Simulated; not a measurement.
Au₂S:
```
CELL_PARAMETERS angstrom
      5.32769     0.00000     0.00000
      0.00000     5.32769     0.00000
      0.00000     0.00000     5.32769
ATOMIC_POSITIONS crystal
  S  0.00000 0.00000 0.00000
  S  0.50000 0.50000 0.50000
  Au 0.25000 0.25000 0.75000
  Au 0.25000 0.75000 0.25000
  Au 0.75000 0.75000 0.75000
  Au 0.75000 0.25000 0.25000
```

Relaxed with PBE. Special points in fractions of this cell's reciprocal vectors: Γ (0.000, 0.000, 0.000); X (0.000, 0.500, 0.000); M (0.500, 0.500, 0.000); R (0.500, 0.500, 0.500).

Q: List the band energies nearest the valence-band maximum at these points for the unnamed program at the PBE level (PAW).

A: In eV from the valence-band maximum; about four levels below and three above (degenerate sets whole), none deeper than 8.9 eV; points with the same levels are listed once.

```csv
k,below,above
Γ,-1.56 -1.56 -1.56 0.00 0.00 0.00,1.98 2.25 2.25
X,-0.66 -0.66 -0.37 -0.37,4.04 4.04 4.45 4.45
M,-0.66 -0.66 -0.54 -0.54,2.54 2.54 4.07 4.07
R,-0.93 -0.65 -0.65 -0.65,3.67 3.67 3.67
```

Space group Pn-3m. The first step of the workflow began from a Materials Project structure, measured or hypothetical; the Crystallography Open Database files this formula in space group No. 224, but the cells were not matched. Whether it is the stable phase at ambient conditions was not checked. The cell was relaxed with PBE under the symmetry of its start; its stability against distortions is not shown here. Spin–orbit coupling is left out wherever it is not named.

Potentials: the earlier of the program's two PAW sets.
